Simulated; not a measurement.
Question: HfGeSe in space group P4/nmm (No. 129; Hf on 2c, Ge on 2a, Se on 2c) is relaxed with PBE (plane waves, PAW). What lattice parameters of the conventional cell result?

Answer: a = 3.728 Å, c = 8.246 Å.

Question: Give the free coordinates with the occupied sites.

Answer: In one choice of origin and axes:

| atom | site | symmetry | x | y | z |
|---|---|---|---|---|---|
| Hf | 2c | 4mm | 0.5000 | 0.0000 | 0.2614 |
| Ge | 2a | -4m2 | 0.0000 | 0.0000 | 0.0000 |
| Se | 2c | 4mm | 0.0000 | 0.5000 | 0.3803 |

Question: Is it a metal or does it have a gap at this level?

Answer: No gap at this level.

The workflow started from a Materials Project entry (that database holds measured and hypothetical structures alike); the Crystallography Open Database files this formula in space group No. 129, but the cells were not matched. Whether it is the stable phase at ambient conditions was not checked. Symmetry was held in the PBE relaxation; its stability against distortions is not shown here. The run is not spin-polarised. Spin–orbit coupling is left out wherever it is not named.

Potentials: the earlier of the program's two PAW sets.
